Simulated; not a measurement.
## How far is this W4N from the hull?

Level of theory: DFT PBE, scalar-relativistic, plane waves, PAW. All cells share a 420 eV cutoff and Γ-centred k meshes spaced at most about 0.3 Å⁻¹ (about 0.25 or finer for metals, 2π included). No spin polarisation.

Energies over the elements count from the elements' standard structures at the same level (N₂ as a molecule), with no fitted energy shifts.

These are static total energies at zero pressure. These runs have no spin–orbit coupling, which can matter for W. A magnetic state wasn't ruled out in cells without spin, among them W4N I4/mmm.

The competitors are the elements and 4 reference phases of this chemical system (from databases or known types: W2N3, W3N4, WN, WN2), relaxed at the same level; other known phases may be missing.

The candidate was reached from: a relaxed cell, shaken at random and relaxed again.

```
W N
1.0
    -2.09654    2.09654    3.96553
     2.09654   -2.09654    3.96553
     2.09654    2.09654   -3.96553
W N
4 1
Direct
  0.50000 0.00000 0.50000
  0.00000 0.50000 0.50000
  0.26292 0.26292 0.00000
  0.73708 0.73708 0.00000
  0.00000 0.00000 0.00000
```

Q: Where does it stand against these competitors?

A: Not stable. Its formation energy is 0.036 eV/atom. The lowest competing mixture at this composition is this:

| phase | space group | source | share of atoms | ΔE_f (eV/atom) |
| --- | --- | --- | --- | --- |
| W | - | element | 0.6667 | 0.000 |
| W2N3 | Cm (No. 8) | Materials Project | 0.3333 | -0.440 |

The mixture lies at -0.147 eV/atom, and the candidate lies 183 meV/atom above it (182 meV/atom from unrounded values). The candidate matches no cell in the subsets of the Crystallography Open Database and the Materials Project at hand. It is metastable at best. Whether it is a true minimum wasn't tested by phonons.
